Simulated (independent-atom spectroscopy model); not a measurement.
X-ray reflectivity of Sc / MoS₂ / Al₂O₃ / In / Si

Model calculation of the specular X-ray reflectivity by Parratt recursion with Névot-Croce roughness and Henke factors; no beam divergence or background; θ is the grazing angle of incidence, not 2θ. Photon energy 6930.3 eV; layers from the top.

| layer | density (g/cm³) | thickness (nm) | roughness of its top (nm) |
| --- | --- | --- | --- |
| Sc | 2.99 | 16 | 0.43 |
| MoS₂ | 4.45 | 7.68 | 0.19 |
| Al₂O₃ | 3.38 | 31.8 | 0.16 |
| In | 6.55 | 2.56 | 0.85 |
| Si | 2.33 | substrate | 0.45 |

```
θ (°)  log₁₀ R
 0.07    -0.02
 0.09    -0.03
 0.11    -0.04
 0.13    -0.04
 0.15    -0.05
 0.17    -0.06
 0.19    -0.07
 0.21    -0.09
 0.23    -0.11
 0.25    -0.14
 0.27    -0.18
 0.29    -0.27
 0.31    -0.55
 0.33    -1.01
 0.35    -2.26
 0.37    -1.04
 0.39    -1.69
 0.41    -1.10
 0.43    -0.87
 0.45    -1.23
 0.47    -2.23
 0.49    -1.50
 0.51    -1.51
 0.53    -2.10
 0.55    -2.04
 0.57    -1.86
 0.59    -2.48
 0.61    -2.64
 0.63    -1.78
 0.65    -1.70
 0.67    -2.13
 0.69    -4.81
 0.71    -2.24
 0.73    -2.01
 0.75    -2.33
 0.77    -3.48
 0.79    -2.55
 0.81    -2.27
 0.83    -2.49
 0.85    -3.18
 0.87    -2.83
 0.89    -2.57
 0.91    -2.86
 0.93    -3.70
 0.95    -2.75
 0.97    -2.44
 0.99    -2.55
 1.01    -3.23
 1.03    -3.78
 1.05    -2.82
 1.07    -2.68
 1.09    -2.94
 1.11    -3.58
 1.13    -3.48
 1.15    -3.30
 1.17    -3.71
 1.19    -3.99
 1.21    -3.20
 1.23    -2.99
 1.25    -3.17
```

The reflectivity stays below one half from 0.31° on. Away from its ends the grid shows 12 minima deeper than 0.02 in log₁₀ R, and log₁₀ R is -3.2 at 1.25°.
